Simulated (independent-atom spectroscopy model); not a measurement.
Model calculation of the angle-resolved photoelectron peak ratio of a uniform film on a substrate, with effective attenuation lengths from TPP-2M inelastic mean free paths (nominal band gaps) corrected for elastic scattering by the single-scattering albedo, Dirac-Hartree-Slater cross sections, magic-angle geometry in the dipole approximation. Angles are from the surface normal. Film Nb (7.64 g/cm³) on GaAs (5.32 g/cm³), photon energy 1486.7 eV, peaks Nb 3p3/2 (film) and Ga 2p3/2 (substrate).

Attenuation lengths: 1.67 nm for the film peak in the film, 0.703 nm for the substrate peak in the film and 0.826 nm in the substrate.

Q: The model is R = R∞·[1 − exp(−d/(L_f cos θ))]/exp(−d/(L_s cos θ)), with L_f and L_s the lengths of the film and substrate peaks in the film, and R∞ = 1.184 the ratio of the two bulk signals. How thick is the film?

| emission angle (°) | film/substrate ratio |
| --- | --- |
| 0 | 0.792 |
| 10 | 0.812 |
| 20 | 0.879 |
| 30 | 1.01 |
| 40 | 1.27 |
| 45 | 1.47 |
| 50 | 1.78 |
| 55 | 2.26 |

A: d = 0.58 nm. At normal emission 1 − exp(−d/L_f) = 0.293 and exp(−d/L_s) = 0.438, which gives R ≈ 0.792.
